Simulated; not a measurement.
Starting cell, PtAs2 (space group Pa-3):

```xyz
12
Lattice="6.0584 0.0000 0.0000 0.0000 6.0584 0.0000 0.0000 0.0000 6.0584" Properties=species:S:1:pos:R:3 pbc="T T T"
As     2.3228     2.3228     2.3228
As     3.7357     3.7357     3.7357
As     0.7065     3.7357     5.3520
As     5.3520     2.3228     0.7065
As     5.3520     0.7065     3.7357
As     0.7065     5.3520     2.3228
As     3.7357     5.3520     0.7065
As     2.3228     0.7065     5.3520
Pt     0.0000     0.0000     0.0000
Pt     3.0292     0.0000     3.0292
Pt     3.0292     3.0292     0.0000
Pt     0.0000     3.0292     3.0292
```

The atoms are displaced by Q × the pattern below (from a DFPT mode at Γ, largest move 1; Q in Å), at fixed cell. It is one choice among 3 degenerate patterns.

```
atom       x       y       z
----  ------  ------  ------
As1   -0.550  -0.504   0.666
As2    0.550   0.504  -0.666
As3   -0.550  -0.504  -0.666
As4    0.550   0.504   0.666
As5   -0.550   0.504  -0.666
As6    0.550  -0.504   0.666
As7   -0.550   0.504   0.666
As8    0.550  -0.504  -0.666
```

Atoms not listed stay in place.

All values below come from PBE (plane waves to 420 eV, PAW, scalar-relativistic). k mesh 5×5×5 (Γ-centred), Fermi-Dirac smearing 0.05 eV. E stands for the smeared free energy. PtAs2 is run without spin polarisation. PtAs2 was relaxed with its symmetry unable to fall. Spin-orbit coupling is left out, though Pt is heavy. The zero of ΔE is the undisplaced structure.

```tsv
Q (Å)	ΔE (meV/cell)
-0.1000	653
-0.0833	454
-0.0667	withheld
-0.0500	163
-0.0333	73
-0.0167	18
0.0000	0
0.0167	18
0.0333	73
0.0500	163
0.0667	withheld
0.0833	454
0.1000	653
```

Question: Fit an even polynomial form (powers 2, 4) to the given rows and predict ΔE at Q = 0.0667.

Answer: Least squares on the 11 given rows: ΔE = (65490)·Q² + (-17850)·Q⁴, in meV/cell with Q in Å; root-mean-square residual 0.4 meV/cell. At 0.0667 the fit gives 291 meV/cell; the calculation gives 290 meV/cell, so the interpolation is off by 1 (+0.3 %). The quadratic term alone would give 291 meV/cell.

(For displaced atoms, the force is minus the slope of the energy, and its curvature is a force constant, which sets phonon frequencies.)
